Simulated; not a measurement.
Given:

GdPPd:
```xyz
6
Lattice="4.1697 0.0000 0.0000 -2.0848 3.6110 0.0000 0.0000 0.0000 7.6465" Properties=species:S:1:pos:R:3 pbc="T T T"
Gd     0.0000     0.0000     0.0000
Gd     0.0000     0.0000     3.8232
P      2.0848     1.2037     1.9116
P      0.0000     2.4073     5.7348
Pd     2.0848     1.2037     5.7348
Pd     0.0000     2.4073     1.9116
```
The run is spin-polarised.

This is the r²SCAN-relaxed structure.

Problem. All from the unnamed program at the r²SCAN level (PAW), unless another level is named. Predict the magnetic order.

Solution. ferromagnetic.

Space group P6_3/mmc. The workflow started from a Materials Project entry (that database holds measured and hypothetical structures alike); the Crystallography Open Database copy checked does not list it. With P and Pd taken as one species the cell has the higher symmetry P6/mmm, so it may be an ordered model of a mixed-site phase. Whether it is the stable phase at ambient conditions was not checked. Symmetry was held in the r²SCAN relaxation; whether a distortion lowers the energy is not shown. Spin order of the final state: ferromagnetic, chosen from 5 collinear starts compared on coarse meshes (ties went to the first, and starts can fall back to one state), not a proven ground state. Caveat: open 4f shells can settle in a state that is not the lowest. Other orbital occupations within this spin state were not tried. No Hubbard U is applied. Scalar-relativistic: spin–orbit coupling is off unless named, which matters more the heavier the elements.

Potentials: the later of the program's two PAW sets.
